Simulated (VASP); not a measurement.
**Hf2N: changing the strain (εxx = s, εyy = s)**

```xyz
3
Lattice="3.0802 0.0000 0.0000 -1.5401 2.6675 0.0000 0.0000 0.0000 5.8821" Properties=species:S:1:pos:R:3 pbc="T T T"
Hf    0.0000    0.0000    4.3965
Hf    0.0000    0.0000    1.4856
N     1.5401    0.8892    2.9411
```

The cell comes from a database or a generator and needn't be the stable form of this composition.

Kept alike: task single point; functional PBE; k mesh 10 × 10 × 5; occupations fermi-dirac, width 0.05 eV; no spin polarisation. Program: VASP, PBE PAW files Hf_pv, N, 520 eV. The mesh is that of the run's cell of 3 atoms. No spin-orbit coupling.

| s | free energy over the lowest row (meV/atom) |
| --- | --- |
| -0.04 | 67.61 |
| -0.02 | 14.05 |
| -0.01 | 2.45 |
| 0 | 0.00 |
| 0.01 | 5.99 |
| 0.02 | 19.66 |
| 0.04 | 67.03 |

The cell shown is the unstrained one; x, y and z are its Cartesian axes; atoms keep their fractions. For a metal such a mesh leaves the last digits unconverged.

The free energy is lowest at 0, and 67.61 meV an atom higher at -0.04.

Timing: 7 timed runs behind this (PBE single point; inputs of 3 atoms) needed 72 s to 1.7 min of wall time each (median 79 s), on one MPI rank of Intel Xeon Platinum 8375C (Ice Lake). Launch command: `mpirun -np 1 vasp_std > vasp.out`. The hosts were shared with other jobs, which can slow a run.
